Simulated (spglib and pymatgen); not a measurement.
Space group C2/m (No. 12); a = 11.6259 Å, b = 3.7103 Å, c = 4.8720 Å, α = 90.00°, β = 99.50°, γ = 90.00°

```json
[
 {"atom": "Co", "site": "2a", "symmetry": "2/m", "x": "0.0000", "y": "0.0000", "z": "0.0000"},
 {"atom": "Co", "site": "2c", "symmetry": "2/m", "x": "0.5000", "y": "0.5000", "z": "0.5000"},
 {"atom": "Co", "site": "4i", "symmetry": "m", "x": "0.1956", "y": "0.0000", "z": "0.3254"},
 {"atom": "Ge", "site": "4i", "symmetry": "m", "x": "0.3163", "y": "0.5000", "z": "0.1817"},
 {"atom": "Ge", "site": "4i", "symmetry": "m", "x": "0.0698", "y": "0.5000", "z": "0.2824"}
]
```

Task: List all atoms of the conventional cell.

Result: 16 atoms, in fractional coordinates:

```csv
atom,x,y,z
Co,0.0000,0.0000,0.0000
Co,0.5000,0.5000,0.0000
Co,0.0000,0.0000,0.5000
Co,0.5000,0.5000,0.5000
Co,0.1956,0.0000,0.3254
Co,0.3044,0.5000,0.6746
Co,0.6956,0.5000,0.3254
Co,0.8044,0.0000,0.6746
Ge,0.1837,0.0000,0.8183
Ge,0.3163,0.5000,0.1817
Ge,0.6837,0.5000,0.8183
Ge,0.8163,0.0000,0.1817
Ge,0.0698,0.5000,0.2824
Ge,0.4302,0.0000,0.7176
Ge,0.5698,0.0000,0.2824
Ge,0.9302,0.5000,0.7176
```

Coordinates from mp-21237 of the Materials Project (computed, not measured). (spglib and pymatgen; tolerance 0.01 Å.)
